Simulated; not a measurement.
# What DFT gives for Tl₂CCl₆

```xyz
9
Lattice="0.0000 4.9190 4.9190 4.9190 0.0000 4.9190 4.9190 4.9190 0.0000" Properties=species:S:1:pos:R:3 pbc="T T T"
C     0.0000    0.0000    0.0000
Tl    2.4595    2.4595    2.4595
Tl    7.3786    7.3786    7.3786
Cl    2.3611    4.9190    4.9190
Cl    4.9190    2.3611    4.9190
Cl    7.4769    4.9190    4.9190
Cl    4.9190    7.4769    4.9190
Cl    4.9190    4.9190    2.3611
Cl    4.9190    4.9190    7.4769
```

Single point with PBE, no spin polarisation. Cutoff 420 eV, PAW datasets, 5×5×5 Γ-centred k mesh, gaussian filling (width 0.0139 eV).

(1) Which atom feels the largest force, and which way?

(2) What is the formation energy?

(3) What happens at the Fermi level?

(4) Describe some of the short contacts.

Origin: a known structure type with other elements, at an estimated volume, so it need not be a known compound. Caveats: many states at the Fermi level without spin polarisation, so a magnetic state may lie lower.

Answers

(1) The largest is on Cl4 (and as large on other atoms): 0.97 eV/Å, components (-0.97, 0.00, 0.00). It makes 0° with the line to a nearest neighbour, C1 at 2.36 Å, pointing towards it.

(2) 0.06 eV an atom against the elements' usual phases (free molecules for gases, crystals otherwise, with no correction for O₂ or N₂), so at this geometry it isn't bound against them. Relaxing would lower it.

(3) It is a metal on this mesh, though the bands barely overlap, with about 8.8 states/eV a cell as the mean within 0.25 eV of the Fermi level, mostly Cl p (90 %).

(4) C–Cl at 2.36 Å: least valence density 0.40 e/Å³ and ELF 0.54 there. Tl–Cl at 3.48 Å: least valence density 0.07 e/Å³ and ELF 0.06 there. Both are smooth PAW fields, read partly inside the augmentation spheres.

Cost: the run behind this (9 atoms in its input) took 82 s (wall time) on one thread (processor not recorded). The program was a development build.
